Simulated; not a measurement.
A starting guess for ZrTiO4:

```yaml
crystal:
  lattice:
    - [4.73030, 0.00000, 0.00000]
    - [0.00000, 11.93010, 0.00000]
    - [0.00000, 0.00000, 5.03150]
  atoms:
    - { symbol: Zr, position: [0.50000, 0.33183, 0.75000] }
    - { symbol: Zr, position: [0.50000, 0.66817, 0.25000] }
    - { symbol: Zr, position: [0.00000, 0.16817, 0.25000] }
    - { symbol: Zr, position: [0.00000, 0.83183, 0.75000] }
    - { symbol: Ti, position: [0.50000, 0.06485, 0.75000], spin: 1.0 }
    - { symbol: Ti, position: [0.50000, 0.93515, 0.25000], spin: 1.0 }
    - { symbol: Ti, position: [0.00000, 0.43515, 0.25000], spin: 1.0 }
    - { symbol: Ti, position: [0.00000, 0.56485, 0.75000], spin: 1.0 }
    - { symbol: O, position: [0.73244, 0.05720, 0.42325] }
    - { symbol: O, position: [0.26756, 0.94280, 0.57675] }
    - { symbol: O, position: [0.76756, 0.44280, 0.92325] }
    - { symbol: O, position: [0.23244, 0.55720, 0.07675] }
    - { symbol: O, position: [0.23244, 0.44280, 0.57675] }
    - { symbol: O, position: [0.76756, 0.55720, 0.42325] }
    - { symbol: O, position: [0.26756, 0.05720, 0.07675] }
    - { symbol: O, position: [0.73244, 0.94280, 0.92325] }
    - { symbol: O, position: [0.77425, 0.68698, 0.91866] }
    - { symbol: O, position: [0.22575, 0.31302, 0.08134] }
    - { symbol: O, position: [0.72575, 0.81302, 0.41866] }
    - { symbol: O, position: [0.27425, 0.18698, 0.58134] }
    - { symbol: O, position: [0.27425, 0.81302, 0.08134] }
    - { symbol: O, position: [0.72575, 0.18698, 0.91866] }
    - { symbol: O, position: [0.22575, 0.68698, 0.58134] }
    - { symbol: O, position: [0.77425, 0.31302, 0.41866] }
```

Question: What pressure and largest force component does r²SCAN (plane waves, PAW) find here?

Answer: -6.6 GPa and 1.92 eV/Å.

Question: Cell and atoms are relaxed under the start's symmetry. What changes?

Answer: The volume shrinks by 2.9 % and the energy changes by -38 meV/atom; space group Pbcn. Structure at the end of this first relaxation, on a coarse k-mesh:
```yaml
crystal:
  lattice:
    - [4.71472, 0.00000, 0.00000]
    - [0.00000, 11.82492, 0.00000]
    - [0.00000, 0.00000, 4.94463]
  atoms:
    - { symbol: Zr, position: [0.50000, 0.33380, 0.75000] }
    - { symbol: Zr, position: [0.50000, 0.66620, 0.25000] }
    - { symbol: Zr, position: [0.00000, 0.16620, 0.25000] }
    - { symbol: Zr, position: [0.00000, 0.83380, 0.75000] }
    - { symbol: Ti, position: [0.50000, 0.07236, 0.75000] }
    - { symbol: Ti, position: [0.50000, 0.92764, 0.25000] }
    - { symbol: Ti, position: [0.00000, 0.42764, 0.25000] }
    - { symbol: Ti, position: [0.00000, 0.57236, 0.75000] }
    - { symbol: O, position: [0.73012, 0.05265, 0.42830] }
    - { symbol: O, position: [0.26988, 0.94735, 0.57170] }
    - { symbol: O, position: [0.76988, 0.44735, 0.92830] }
    - { symbol: O, position: [0.23012, 0.55265, 0.07170] }
    - { symbol: O, position: [0.23012, 0.44735, 0.57170] }
    - { symbol: O, position: [0.76988, 0.55265, 0.42830] }
    - { symbol: O, position: [0.26988, 0.05265, 0.07170] }
    - { symbol: O, position: [0.73012, 0.94735, 0.92830] }
    - { symbol: O, position: [0.78026, 0.68753, 0.91473] }
    - { symbol: O, position: [0.21974, 0.31247, 0.08527] }
    - { symbol: O, position: [0.71974, 0.81247, 0.41473] }
    - { symbol: O, position: [0.28026, 0.18753, 0.58527] }
    - { symbol: O, position: [0.28026, 0.81247, 0.08527] }
    - { symbol: O, position: [0.71974, 0.18753, 0.91473] }
    - { symbol: O, position: [0.21974, 0.68753, 0.58527] }
    - { symbol: O, position: [0.78026, 0.31247, 0.41473] }
```

The start of the workflow was typed in or built on a structure type; neither database checked (COD, Materials Project) lists it. Its standing as an ambient phase is unchecked. The cell was relaxed with r²SCAN under the symmetry of its start; whether a distortion lowers the energy is not shown. The workflow began spin-polarised and lost its moments.

Potentials: the later of the program's two PAW sets.
